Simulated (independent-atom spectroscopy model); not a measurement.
## X-ray reflectivity of GaP / Rh / CdTe / InP

Simulated: specular X-ray reflectivity by Parratt recursion with Névot-Croce roughness and Henke factors; no beam divergence or background; θ is the grazing angle of incidence, not 2θ. Photon energy 8047.8 eV; layers from the top.

```tsv
layer	density (g/cm³)	thickness (nm)	roughness of its top (nm)
GaP	3.76	8.84	0.46
Rh	10.72	13.2	0.64
CdTe	5.61	3.55	0.86
InP	4.81	substrate	0.25
```

```tsv
θ (°)	log₁₀ R
0.09	-0.01
0.13	-0.01
0.17	-0.02
0.21	-0.03
0.25	-0.04
0.29	-0.06
0.33	-0.10
0.37	-0.19
0.41	-0.33
0.45	-0.47
0.49	-0.73
0.53	-1.31
0.57	-1.64
0.61	-1.44
0.65	-1.53
0.69	-1.89
0.73	-2.57
0.77	-3.82
0.81	-5.61
0.85	-3.69
0.89	-2.94
0.93	-2.61
0.97	-2.54
1.01	-2.68
1.05	-3.02
1.09	-3.40
1.13	-3.38
1.17	-3.32
1.21	-3.47
1.25	-3.85
1.29	-4.11
1.33	-4.01
1.37	-4.08
1.41	-4.32
1.45	-4.16
1.49	-3.87
1.53	-3.79
1.57	-3.92
1.61	-4.26
1.65	-4.74
```

The reflectivity stays below one half from 0.41° on. Away from its ends the grid shows 5 minima deeper than 0.02 in log₁₀ R, and log₁₀ R is -4.7 at 1.65°.
